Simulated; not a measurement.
PbSe:
```xyz
2
Lattice="0.0000 3.0669 3.0669 3.0669 0.0000 3.0669 3.0669 3.0669 0.0000" Properties=species:S:1:pos:R:3 pbc="T T T"
Pb     0.0000     0.0000     0.0000
Se     3.0669     3.0669     3.0669
```

PBE+D3(BJ) (plane waves, PAW) gives a gap of 0.31 eV without spin–orbit coupling, maximum at L, minimum at L.

Problem. What happens when spin–orbit coupling is switched on?

Solution. The gap shrinks by 0.13 eV, to 0.18 eV; maximum at L, minimum at L.

Problem. Give the electron effective mass with spin–orbit coupling.

Solution. 0.14, 0.15, 0.15 mₑ (principal values).

Problem. Give the hole effective mass with spin–orbit coupling.

Solution. 0.15, 0.17, 0.17 mₑ (principal values).

Problem. Give the Z2 indices of the occupied bands with spin–orbit coupling.

Solution. 0;(000).

Space group Fm-3m (rock salt). The cell was relaxed with PBE+D3(BJ) under the symmetry of its start; of distortions, only those at the zone centre were tested. The volume moved by -18 % from the start of the relaxation.

Potentials: the later of the program's two PAW sets.
